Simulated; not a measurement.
EuO:
```yaml
crystal:
  lattice:
    - [0.00000, 2.53107, 2.53107]
    - [2.53107, 0.00000, 2.53107]
    - [2.53107, 2.53107, 0.00000]
  atoms:
    - { symbol: Eu, position: [0.00000, 0.00000, 0.00000] }
    - { symbol: O, position: [0.50000, 0.50000, 0.50000] }
```

Relaxed with the unnamed program at the PBE level (PAW); the run started spin-polarised and ended ferromagnetic. Indices refer to the conventional cell of Fm-3m, a = 5.062 Å, b = 5.062 Å, c = 5.062 Å, α = 90.00°, β = 90.00°, γ = 90.00°.

Question: Simulate the powder diffraction pattern (Ag Kα, λ = 0.560885 Å; lines above 1 %) up to 2θ = 30°.

Answer: Simulated powder pattern, Ag Kα, λ = 0.560885 Å (kinematic, ideal powder, no thermal factors, no anomalous dispersion; the 30 strongest lines at most, above 1 %, up to 2θ = 30°):

```
2θ (°)  d (Å)  I/Imax (%)    hkl
------  -----  ----------  -----
11.01   2.923         100  (111)
12.72   2.531          82  (200)
18.03   1.790          63  (220)
21.18   1.526          55  (311)
22.13   1.461          23  (222)
25.61   1.266          11  (400)
27.95   1.161          24  (331)
28.69   1.132          29  (420)
```

The PBE relaxation kept the symmetry of its start. Spin order of the final state: ferromagnetic, chosen from 4 collinear starts compared on coarse meshes (ties went to the first, and starts can fall back to one state), not a proven ground state. Textbook magnetic order: ferromagnetic. Caveat: open 4f shells can settle in a state that is not the lowest. No Hubbard U is applied. Scalar-relativistic: spin–orbit coupling is off unless named, which matters more the heavier the elements.

Potentials: the later of the program's two PAW sets.
